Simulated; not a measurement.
Cu$_{3}$Pt (Cu3Au type)

```xyz
4
Lattice="3.7279 0.0000 0.0000 0.0000 3.7279 0.0000 0.0000 0.0000 3.7279" Properties=species:S:1:pos:R:3 pbc="T T T"
Cu     0.0000     1.8639     1.8639
Cu     1.8639     0.0000     1.8639
Cu     1.8639     1.8639     0.0000
Pt     0.0000     0.0000     0.0000
```

The slice is a {110} plane (indices of the conventional cell) through the point (0.000, 0.500, 0.500) (fractional), spanned by u = [100] and v = [011] in vectors of this cell: u (3.73 Å) and v (5.27 Å, at 90° to u). It covers one period; positions are fractions (u, v).

These are PBE (plane waves to 420 eV, PAW, scalar-relativistic) values and carry that method's errors. k mesh 13×13×13. These are valence fields of a PAW run, semicore shells included where kept as valence: close to a nucleus they are smooth pseudo fields. Cu3Pt is run without spin polarisation. Cu3Pt was relaxed with its symmetry unable to fall. Spin-orbit coupling is left out, though Pt is heavy.

Three fields on this plane, each scaled to ten steps between its own extremes (0 low, 9 high; the total valence density on a logarithmic scale, the potential cut 8 eV below its top; x marks points blanked near nuclei; v = 0 in the bottom row):

Map A
```
|xxxxxx310000013xxxxx|
|xxxxx53110001135xxxx|
|xxxxx42211111224xxxx|
|xxxx5322222222235xxx|
|xx65332222222223356x|
|55443322333332233445|
|55543333333333333455|
|77654433333333344567|
|xx98654333333345689x|
|xxxx8643322233468xxx|
|xxxxx85422222458xxxx|
|xxxxx96422122469xxxx|
|xxxxxx742111247xxxxx|
|xxxxxx742111247xxxxx|
|xxxxxx742111247xxxxx|
|xxxxx96422122469xxxx|
|xxxxx85422222458xxxx|
|xxxx8643322233468xxx|
|xx98654333333345689x|
|77654433333333344567|
|55543333333333333455|
|55443322333332233445|
|xx65332222222223356x|
|xxxx5322222222235xxx|
|xxxxx42211111224xxxx|
|xxxxx53110001135xxxx|
|xxxxxx310000013xxxxx|
|xxxxxx310000013xxxxx|
```

Map B
```
|xxxxxx578999875xxxxx|
|xxxxx15789998751xxxx|
|xxxxx46788888764xxxx|
|xxxx3677777777763xxx|
|xx14677776667777641x|
|44567887666667887654|
|44567887666667887654|
|01246777766677776421|
|xx00357777777775300x|
|xxxx0367777777630xxx|
|xxxxx04788888740xxxx|
|xxxxx03689998630xxxx|
|xxxxxx168999861xxxxx|
|xxxxxx168999861xxxxx|
|xxxxxx168999861xxxxx|
|xxxxx03689998630xxxx|
|xxxxx04788888740xxxx|
|xxxx0367777777630xxx|
|xx00357777777775300x|
|01246777766677776421|
|44567887666667887654|
|44567887666667887654|
|xx14677776667777641x|
|xxxx3677777777763xxx|
|xxxxx46788888764xxxx|
|xxxxx15789998751xxxx|
|xxxxxx578999875xxxxx|
|xxxxxx579999975xxxxx|
```

Map C
```
|xxxxxx011111110xxxxx|
|xxxxx00221112200xxxx|
|xxxxx01322222310xxxx|
|xxxx0134322234310xxx|
|xx00245432223454200x|
|22345665322235665432|
|77777765322235677777|
|87777775432345777777|
|xx97677643334677679x|
|xxxx8776433346778xxx|
|xxxxx76643334667xxxx|
|xxxxx96543234569xxxx|
|xxxxxx754222457xxxxx|
|xxxxxx754222457xxxxx|
|xxxxxx754222457xxxxx|
|xxxxx96543234569xxxx|
|xxxxx76643334667xxxx|
|xxxx8776433346778xxx|
|xx97677643334677679x|
|87777775432345777777|
|77777765322235677777|
|22345665322235665432|
|xx00245432223454200x|
|xxxx0134322234310xxx|
|xxxxx01322222310xxxx|
|xxxxx00221112200xxxx|
|xxxxxx011111110xxxxx|
|xxxxxx011111110xxxxx|
```

Question: Assign the maps to these fields: electron localisation function (ELF); valence electron density; electrostatic potential energy of an electron, from the cell's mean.

Answer: A is the valence electron density; B is the electrostatic potential energy of an electron, from the cell's mean; C is the electron localisation function (ELF).
